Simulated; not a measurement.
# In started on a Ge site and a Ge vacancy, 9.83 Å apart on the ideal sites in diamond Ge, 63 atoms, charge −1

Computed with an electronic-structure code, DFT, PBEsol, PAW, plane waves.

Command:

```sh
dft run in.yaml --threads 5 --pin off --max-ram 61750MiB --runs-dir r --events-out ev --progress --plain --backend cuda --devices 0, --max-vram 37GiB
```

The input less its lattice and atoms:

```yaml
crystal:
  symmetry: { detect: false }
kpoints:
  mp_grid: { grid: [1, 1, 1], shift: [0.25, 0.25, 0.25] }
hamiltonian:
  xc: pbesol
total_charge: -1
scf:
  occupations: { method: fermi_dirac, width: 0.01 }
relax:
  f_tol: 0.03
  max_steps: 80
  escape_saddle: false
  adjacent_minimum: "off"
output:
  forces: true
  eigenvalues: true
  populations: true
  charged_corrections: { epsilon: 16 }
```

Start:

```
Ge In
1.0
    11.35118    0.00000    0.00000
     0.00000   11.35118    0.00000
     0.00000    0.00000   11.35118
Ge In
62 1
Cartesian
  11.3331 11.3281 5.6592
  0.0100 5.6766 0.0106
  11.3161 5.6482 5.6988
  5.6829 11.3323 11.3270
  5.6420 0.0012 5.6780
  5.6861 5.6870 0.0022
  1.4188 1.4480 1.4511
  1.3928 1.4167 7.0662
  1.4100 7.0683 1.4185
  1.4180 7.1066 7.0801
  7.1090 1.4179 1.4170
  7.1127 1.4336 7.0879
  7.1166 7.0699 1.4095
  7.0676 7.1288 7.1321
  2.8670 2.8131 11.3337
  2.8303 2.8429 5.6318
  2.8341 8.5567 0.0170
  2.8619 8.5254 5.6894
  8.5026 2.8413 0.0014
  8.5022 2.8475 5.6525
  8.5092 8.5046 11.3344
  8.5110 8.5009 5.6617
  4.2460 4.2824 1.4437
  4.2575 4.2730 7.1014
  4.2575 9.8988 1.4182
  4.2517 9.9585 7.0698
  9.8815 4.2743 1.4058
  9.9459 4.2750 7.1178
  9.9135 9.9148 1.4259
  9.9636 9.9479 7.0794
  2.8430 0.0320 2.8434
  2.8338 11.3384 8.4966
  2.8229 5.7148 2.8775
  2.8954 5.6885 8.4924
  8.5580 0.0205 2.8332
  8.5297 11.3264 8.5276
  8.5211 5.6908 2.8677
  8.5144 5.6906 8.5438
  4.3044 1.4046 4.2781
  4.2418 1.4345 9.9444
  4.2803 7.0731 4.2451
  4.2651 7.0840 9.9257
  9.9423 1.4081 4.2740
  9.9536 1.4188 9.9247
  9.9269 7.0452 4.2887
  9.9382 7.0971 9.9548
  0.0037 2.8376 2.8170
  0.0207 2.8483 8.5305
  11.3328 8.5062 2.8247
  0.0353 8.5219 8.4871
  5.6883 2.8281 2.8667
  5.6717 2.8360 8.5424
  5.6874 8.5188 2.8377
  5.6723 8.5160 8.5273
  1.3901 4.2372 4.2642
  1.4275 4.2596 9.9521
  1.3996 9.9412 4.2613
  1.4241 9.9498 9.9187
  7.0868 4.1942 4.2819
  7.0717 4.2659 9.9719
  7.0746 9.9356 4.2722
  7.0867 9.8960 9.9087
  5.6852 5.7009 5.6971
```

Steps:

```json
{"step": "start", "energy less the first (eV)": "0.000", "largest force component (eV/Å)": "1.122"}
{"step": "1", "energy less the first (eV)": "-1.004", "largest force component (eV/Å)": "0.773"}
{"step": "2", "energy less the first (eV)": "-1.356", "largest force component (eV/Å)": "0.541"}
{"step": "3", "energy less the first (eV)": "-1.592", "largest force component (eV/Å)": "0.199"}
{"step": "4", "energy less the first (eV)": "-1.691", "largest force component (eV/Å)": "0.065"}
{"step": "5", "energy less the first (eV)": "-1.700", "largest force component (eV/Å)": "0.035"}
{"step": "6", "energy less the first (eV)": "-1.703", "largest force component (eV/Å)": "0.023"}
{"step": "7", "energy less the first (eV)": "-1.704", "largest force component (eV/Å)": "0.012"}
{"step": "8", "energy less the first (eV)": "-1.705", "largest force component (eV/Å)": "0.007"}
```

A structure on the way, about -1.69 eV from the start:

```xyz
63
Lattice="11.3512 0.0000 0.0000 0.0000 11.3512 0.0000 0.0000 0.0000 11.3512" Properties=species:S:1:pos:R:3 pbc="T T T"
Ge   11.3477   11.3449    5.6937
Ge   11.3477    5.6901   11.3480
Ge    0.0261    5.6645    5.6694
Ge    5.6937   11.3440   11.3474
Ge    5.6658    0.0271    5.6685
Ge    5.6634    5.6650    0.0313
Ge    0.9843    0.9836    0.9841
Ge    1.4111    1.4121    7.1042
Ge    1.4108    7.1030    1.4139
Ge    1.4133    7.1126    7.1142
Ge    7.1016    1.4110    1.4128
Ge    7.1152    1.4108    7.1160
Ge    7.1140    7.1122    1.4133
Ge    7.1510    7.1514    7.1546
Ge    2.7105    2.7088    0.0927
Ge    2.8205    2.8214    5.6689
Ge    2.7959    8.5715   11.3500
Ge    2.8235    8.5451    5.6677
Ge    8.5722    2.7961   11.3498
Ge    8.5488    2.8208    5.6701
Ge    8.5949    8.5909    0.0705
Ge    8.5557    8.5560    5.7229
Ge    4.2082    4.2095    1.3940
Ge    4.1841    4.1826    7.1486
Ge    4.2274    9.9787    1.4210
Ge    4.2557    9.9210    7.1183
Ge    9.9792    4.2264    1.4212
Ge    9.9189    4.2570    7.1202
Ge   10.1567   10.1581    1.2339
Ge    9.9585    9.9576    7.1476
Ge    2.7100    0.0893    2.7101
Ge    2.7974   11.3497    8.5738
Ge    2.8201    5.6679    2.8241
Ge    2.8232    5.6673    8.5477
Ge    8.5690   11.3480    2.8012
Ge    8.5966    0.0705    8.5968
Ge    8.5459    5.6657    2.8243
Ge    8.5551    5.7212    8.5612
Ge    4.2088    1.3898    4.2117
Ge    4.2294    1.4191    9.9805
Ge    4.1863    7.1468    4.1859
Ge    4.2565    7.1157    9.9247
Ge    9.9807    1.4190    4.2277
Ge   10.1643    1.2275   10.1658
Ge    9.9204    7.1145    4.2603
Ge    9.9625    7.1452    9.9594
Ge    0.0904    2.7093    2.7104
Ge   11.3480    2.7977    8.5741
Ge   11.3469    8.5704    2.8010
Ge    0.0721    8.5941    8.5940
Ge    5.6669    2.8205    2.8227
Ge    5.6691    2.8223    8.5471
Ge    5.6685    8.5455    2.8233
Ge    5.7192    8.5568    8.5592
Ge    1.3886    4.2101    4.2118
Ge    1.4223    4.2259    9.9803
Ge    1.4208    9.9778    4.2272
Ge    1.2280   10.1618   10.1621
Ge    7.1482    4.1823    4.1859
Ge    7.1144    4.2571    9.9251
Ge    7.1147    9.9205    4.2600
Ge    7.1486    9.9574    9.9596
In    5.6828    5.6802    5.6846
```

End:

```xyz
63
Lattice="11.3512 0.0000 0.0000 0.0000 11.3512 0.0000 0.0000 0.0000 11.3512" Properties=species:S:1:pos:R:3 pbc="T T T"
Ge   11.3467   11.3465    5.6928
Ge   11.3468    5.6905   11.3491
Ge    0.0337    5.6680    5.6705
Ge    5.6907   11.3466   11.3490
Ge    5.6692    0.0325    5.6706
Ge    5.6694    5.6683    0.0350
Ge    0.8981    0.8980    0.9006
Ge    1.4132    1.4121    7.1022
Ge    1.4132    7.0996    1.4150
Ge    1.4150    7.1200    7.1228
Ge    7.1009    1.4121    1.4149
Ge    7.1207    1.4143    7.1229
Ge    7.1207    7.1200    1.4175
Ge    7.1561    7.1549    7.1578
Ge    2.6931    2.6929    0.0897
Ge    2.8151    2.8140    5.6550
Ge    2.8144    8.5559   11.3486
Ge    2.8390    8.5402    5.6737
Ge    8.5569    2.8135   11.3484
Ge    8.5405    2.8388    5.6738
Ge    8.6034    8.6031    0.0818
Ge    8.5630    8.5618    5.7343
Ge    4.2021    4.2008    1.3800
Ge    4.1756    4.1748    7.1368
Ge    4.2285    9.9708    1.4244
Ge    4.2729    9.9222    7.1141
Ge    9.9715    4.2278    1.4243
Ge    9.9237    4.2718    7.1141
Ge   10.1538   10.1526    1.2877
Ge    9.9665    9.9655    7.1580
Ge    2.6929    0.0869    2.6951
Ge    2.8144   11.3454    8.5583
Ge    2.8150    5.6523    2.8167
Ge    2.8393    5.6709    8.5426
Ge    8.5571   11.3454    2.8160
Ge    8.6036    0.0783    8.6056
Ge    8.5407    5.6708    2.8415
Ge    8.5632    5.7313    8.5644
Ge    4.2017    1.3772    4.2033
Ge    4.2280    1.4216    9.9735
Ge    4.1751    7.1340    4.1777
Ge    4.2726    7.1116    9.9250
Ge    9.9711    1.4216    4.2305
Ge   10.1531    1.2853   10.1546
Ge    9.9232    7.1114    4.2745
Ge    9.9658    7.1554    9.9685
Ge    0.0874    2.6923    2.6952
Ge   11.3469    2.8134    8.5585
Ge   11.3465    8.5556    2.8161
Ge    0.0791    8.6027    8.6059
Ge    5.6536    2.8139    2.8168
Ge    5.6715    2.8386    8.5428
Ge    5.6714    8.5399    2.8417
Ge    5.7326    8.5618    8.5647
Ge    1.3784    4.2005    4.2032
Ge    1.4220    4.2280    9.9737
Ge    1.4219    9.9708    4.2305
Ge    1.2863   10.1523   10.1550
Ge    7.1346    4.1748    4.1778
Ge    7.1127    4.2718    9.9248
Ge    7.1127    9.9222    4.2745
Ge    7.1558    9.9656    9.9685
In    5.6876    5.6875    5.6898
```

The calculation finished and met its thresholds.

Time: 36 s of wall time on one NVIDIA H100 with 5 processor threads, on a host shared with other runs; peak host memory 1.5 GiB.

How much energy did the relaxation gain, and which atom moved most?

1.70 eV in 8 steps, from a start with small random displacements; atom 7 (Ge) moved 0.94 Å, the median atom 0.06 Å (drift of the whole cell removed).

The one k point has no symmetry partners, which can distort the end along one axis.
